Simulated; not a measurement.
ScB2:
```cif
data_B4Sc2
_chemical_formula_sum 'Sc2 B4'
_space_group_name_H-M_alt 'I4/mmm'
_space_group_IT_number 139
_space_group_name_Hall '-I 4 2'
_cell_length_a 2.65933
_cell_length_b 2.65933
_cell_length_c 8.55522
_cell_angle_alpha 90.000
_cell_angle_beta 90.000
_cell_angle_gamma 90.000
loop_
_atom_site_label
_atom_site_type_symbol
_atom_site_symmetry_multiplicity
_atom_site_Wyckoff_symbol
_atom_site_fract_x
_atom_site_fract_y
_atom_site_fract_z
_atom_site_occupancy
Sc1 Sc 2 a 0.00000 0.00000 0.00000 1
B1 B 4 e 0.00000 0.00000 0.28843 1
```
(The calculation used a cell of 3 atoms; values per cell refer to that cell.)

Relaxed with PBEsol.

### Question
Decompose the optical modes at the zone centre into irreducible representations, and say which are infrared and Raman allowed.

### Answer
Point group 4/mmm: Γ_opt = A1g + A2u + Eg + Eu. Infrared: A2u, Eu. Raman: A1g, Eg.

### Question
Assign frequencies (DFPT, the unnamed program at the PBEsol level (PAW)).

### Answer
Eg 236i, Eu 134, A2u 474, A1g 565 cm⁻¹.

The cell is a constructed one: a structure type filled with these elements; neither database checked (COD, Materials Project) lists it. COD files the formula under space group No. 191. Its standing as an ambient phase is unchecked. The PBEsol relaxation kept the symmetry of its start. At this level the phase is dynamically unstable (imaginary phonons). No spin polarisation was allowed. As this level gives no gap, phonon frequencies hold no LO–TO term and depend on the k-mesh and smearing (Fermi–Dirac, 0.1 eV here).

Potentials: the earlier of the program's two PAW sets. The files were generated under PBE; for other functionals the program regenerates the frozen cores, and for LDA and PBEsol the local potential too.
